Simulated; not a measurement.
KMgF₃:
```
KMgF3
1.0
    4.00539     0.00000     0.00000
    0.00000     4.00539     0.00000
    0.00000     0.00000     4.00539
K Mg F
1 1 3
Direct
  0.50000   0.50000   0.50000
  0.00000   0.00000   0.00000
  0.50000   0.00000   0.00000
  0.00000   0.50000   0.00000
  0.00000   0.00000   0.50000
```

Relaxed with HSE06. Special points in fractions of this cell's reciprocal vectors: Γ (0.000, 0.000, 0.000); X (0.000, 0.500, 0.000); M (0.500, 0.500, 0.000); R (0.500, 0.500, 0.500).

Q: List the band energies nearest the valence-band maximum at these points for plane-wave PAW HSE06.

A: In eV from the valence-band maximum; about four levels below and three above (degenerate sets whole), none deeper than 8.9 eV; points with the same levels are listed once.

```csv
k,below,above
Γ,-0.65 -0.65 -0.65 -0.30 -0.30 -0.30,9.46 12.39 12.39
X,-0.88 -0.88 -0.87 -0.52 -0.52,12.33 12.71 13.48
M,-1.05 -1.05 -0.90 -0.90 -0.02,13.32 14.05 14.90 14.90
R,-1.08 -1.08 0.00 0.00 0.00,12.81 12.81 12.81
```

Space group Pm-3m (cubic perovskite). The HSE06 relaxation kept the symmetry of its start. The hybrid was solved on a coarse mesh, the path and, where they were found, the r²SCAN edge points; its band edges are the extreme levels among these.

Potentials: the later of the program's two PAW sets.
